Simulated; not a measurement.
A geometry of SnO$_{2}$ away from equilibrium: the start of the relaxation of a generated cell, SnO2 placed in the pyrite structure type. Level of theory: PBEsol (plane waves to 420 eV, PAW, scalar-relativistic). Γ-centred k-mesh 4×4×4 on the run's cell (coarser than for final values), Fermi–Dirac smearing 0.05 eV.

```xyz
12
Lattice="4.8691 0.0000 0.0000 0.0000 4.8691 0.0000 0.0000 0.0000 4.8691" Properties=species:S:1:pos:R:3 pbc="T T T"
Sn     0.0000     0.0000     0.0000
Sn     2.4345     2.4345     0.0000
Sn     0.0000     2.4345     2.4345
Sn     2.4345     0.0000     2.4345
O      1.8751     1.8751     1.8751
O      4.3096     0.5595     2.9940
O      2.9940     4.3096     0.5595
O      0.5595     2.9940     4.3096
O      2.9940     2.9940     2.9940
O      0.5595     4.3096     1.8751
O      1.8751     0.5595     4.3096
O      4.3096     1.8751     0.5595
```

Problem. Give the Cartesian forces on all atoms (eV/Å).

Solution. 
```
atom     Fx     Fy     Fz
----  -----  -----  -----
Sn1    0.00   0.00   0.00
Sn2    0.00   0.00   0.00
Sn3    0.00   0.00   0.00
Sn4    0.00   0.00   0.00
O5    -3.02  -3.02  -3.02
O6    -3.02   3.02   3.02
O7     3.02  -3.02   3.02
O8     3.02   3.02  -3.02
O9     3.02   3.02   3.02
O10    3.02  -3.02  -3.02
O11   -3.02   3.02  -3.02
O12   -3.02  -3.02   3.02
```

Problem. What is the pressure?

Solution. +44.0 GPa, compression positive.

Problem. How much energy per atom can still be gained by relaxing?

Solution. 0.58 eV/atom; the path ends in Pa-3 (No. 205).

No spin polarisation in the result.

The run could not lose the symmetry of its start; a randomly shaken copy of 12 atoms returns to this structure.

The first start was generated by placing the elements on the sites of a structure type. Materials Project lists a structure of SnO2 in the same space group, Pa-3 (No. 205); the sites were not compared with it, nor with measured phases. Known forms of SnO2 include space group No. 136.
